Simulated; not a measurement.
Phonons of BaClF (space group P4/nmm) at Γ, X = (0.5, 0.0, 0.0), M = (0.5, 0.5, 0.0), Z = (0.0, 0.0, 0.5).

BaClF (space group P4/nmm)

```
CELL_PARAMETERS angstrom
      4.28357     0.00000     0.00000
      0.00000     4.28357     0.00000
      0.00000     0.00000     7.03814
ATOMIC_POSITIONS crystal
  Ba 0.00000 0.50000 0.79422
  Ba 0.50000 0.00000 0.20578
  Cl 0.50000 0.00000 0.64904
  Cl 0.00000 0.50000 0.35096
  F  0.00000 0.00000 0.00000
  F  0.50000 0.50000 0.00000
```

Level of theory: LDA (plane waves to 420 eV, PAW, scalar-relativistic). DFPT wavenumbers on a 6×6×4 k mesh, in cm⁻¹; i marks imaginary ones, q is in fractions of the reciprocal vectors of the cell shown, and the three acoustic modes at Γ are left out. The non-analytic (LO-TO) term is not included, so polar modes at Γ have their transverse values. The program warned that its band solver left a few bands short of their tolerance. BaClF was relaxed with its symmetry unable to fall.

| q | wavenumbers (cm⁻¹) |
|---|---|
| Γ | 84 (×2), 134 (×2), 141, 148, 150 (×2), 168, 222 (×2), 227, 260 (×2), 296 |
| X = (0.5, 0.0, 0.0) | 77 (×2), 85 (×2), 134 (×2), 135 (×2), 137 (×2), 165 (×2), 240 (×2), 242 (×2), 280 (×2) |
| M = (0.5, 0.5, 0.0) | 88 (×2), 90 (×2), 123 (×2), 136 (×2), 155 (×2), 159 (×2), 207 (×2), 231 (×2), 303 (×2) |
| Z = (0.0, 0.0, 0.5) | 36 (×2), 75 (×2), 80, 101, 133 (×2), 151 (×2), 169, 207, 222 (×2), 227, 260 (×2), 351 |

The structure shows no imaginary mode at these points (lowest 36 cm⁻¹ at Z = (0.0, 0.0, 0.5)); other wave vectors were not tested.

Highest mode: 351 cm⁻¹ at Z = (0.0, 0.0, 0.5).
